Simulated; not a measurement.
Relaxing ThS3 in the ReO3-type structure

Method: PBEsol, scalar-relativistic; no spin polarisation; PAW, 420 eV, Γ-centred 6×6×6 mesh, 0.05 eV Gaussian smearing. The datasets are the program's generated set soft_2.

The cell came from substitution into a structure type; no database entry of this phase was matched, which doesn't show that none exists. The ideal cubic cell shuts out tilts of the octahedra, which such structures often take.

The start:

```xyz
4
Lattice="5.8880 0.0000 0.0000 0.0000 5.8880 0.0000 0.0000 0.0000 5.8880" Properties=species:S:1:pos:R:3 pbc="T T T"
Th    0.0000    0.0000    0.0000
S     2.9440    0.0000    0.0000
S     0.0000    0.0000    2.9440
S     0.0000    2.9440    0.0000
```

The steps in volume:

| run | level | k-mesh | kind | V (Å³/atom) | P (GPa) | E − E(final) (meV/atom) | gap on the mesh (eV) |
| --- | --- | --- | --- | --- | --- | --- | --- |
| 1 | PBEsol | 6×6×6 | fixed cell | 51.03 | -6.9 | 278.2 | metal |
| 2 | PBEsol | 6×6×6 | fixed cell | 48.70 | -6.1 | 183.3 | metal |
| 3 | PBEsol | 6×6×6 | fixed cell | 46.26 | -5.0 | 98.3 | metal |
| 4 | PBEsol | 6×6×6 | fixed cell | 43.95 | -3.5 | 36.2 | metal |
| 5 | PBEsol | 6×6×6 | fixed cell | 41.75 | -1.6 | 0.0 | metal |

At this volume the pressure is -1.6 GPa, so the search was stopped short, and this level's equilibrium lies at a smaller volume.

The final structure (symmetry read at 0.01 Å). It takes space group Pm-3m (No. 221, cubic). The conventional cell has a = 5.507 Å, b = 5.507 Å, c = 5.507 Å, α = 90.00°, β = 90.00°, γ = 90.00°. Th (site symmetry m-3m) has 6 S at 2.75 Å as nearest neighbours. S (site symmetry 4/mmm) is surrounded by 2 Th at 2.75 Å. (Neighbours are counted to 15 % beyond the shortest distance.)

- At the final geometry the gap, band path included, is zero (metallic).
- The runs in the table took roughly 0.5 core-minutes.

**Reading the result.**

A formal count (Th⁴⁺, S²⁻) falls 2 electrons a formula unit short of closing the anions' shells, so the anion bands keep holes, which fits the metal found.

These numbers lack spin–orbit coupling.
